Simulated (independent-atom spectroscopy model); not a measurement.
Electron backscattering and penetration of SrCaCrP₂O₈

Material: SrCaCrP₂O₈, density 3.524 g/cm³ (from a DFT-relaxed cell). Monte Carlo simulation with 6000 electron tracks, free-atom Dirac elastic cross sections and the Joy-Luo stopping power; no straggling, secondaries or channelling.

Beam tilt 70° from the normal.

| beam (keV) | backscatter coefficient | mean exit energy / beam energy | depth holding 99 % of tracks (nm) | median deposition depth (nm) | radius holding 90 % of exits (nm) |
| --- | --- | --- | --- | --- | --- |
| 2 | 0.48 | 0.73 | 48 | 10 | 34 |
| 25 | 0.51 | 0.78 | 3200 | 800 | 2200 |
| 50 | 0.53 | 0.80 | 11000 | 2700 | 7000 |

Run: 1.5 s of CPU time on 1 thread of Intel(R) Xeon(R) Processor @ 2.60GHz (shared host), peak memory 0.87 GiB.
